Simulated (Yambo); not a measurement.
Yambo run on GeSi (wurtzite, space group P6_3mc, No. 186). The wavefunctions are PBE (stringent potentials; pw.x of Quantum ESPRESSO, ONCV potentials, without SOC) ones on a 3×3×2 mesh (26 occupied bands); a = b = 3.9024 Å, c = 6.4341 Å, α = β = 90.00°, γ = 120.00°.

Yambo input:

```
rim_cut
gw0
dyson
el_el_corr
HF_and_locXC
ppa
em1d
RandQpts= 1000000
RandGvec= 1 Ry
EXXRLvcs= 124 Ry
VXCRLvcs= 496 Ry
Chimod= "HARTREE"
% BndsRnXp
 9 | 379 |
%
NGsBlkXp= 15 Ry
% LongDrXp
 1.0 | 1.0 | 1.0 |
%
PPAPntXp= 27.2114 eV
% GbndRnge
 1 | 379 |
%
GTermKind= "none"
DysSolver= "n"
ExtendOut
% QPkrange
 1 | 1 | 26 | 27 |
%
```

k points by index: 1 = Γ.

The o-*.qp file then holds:

```
#    K-point    Band    Eo [eV]    E [eV]    E-Eo [eV]    Vxc [eV]    Vnlxc [eV]    Sc|Eo [eV]    Sc|E [eV]    dSc/dw|Eo [eV]    Re(Z)    Im(Z)
#
    1    26    0.000000    -0.590584    -0.590584    -12.69861    -14.25701    0.806611    0.967816    -7.426655    0.785590    -0.001425
    1    27    0.453685    0.428473    -0.025212    -11.35118    -7.109408    -4.273726    -4.266982    -7.312679    0.788183    -0.001453
```
(The two width columns are left out.) Convergence of these settings isn't established.

Geometry relaxed with PBEsol.

The structure is a Materials Project entry; no match was found in the copy of COD used, and its stability was not checked.
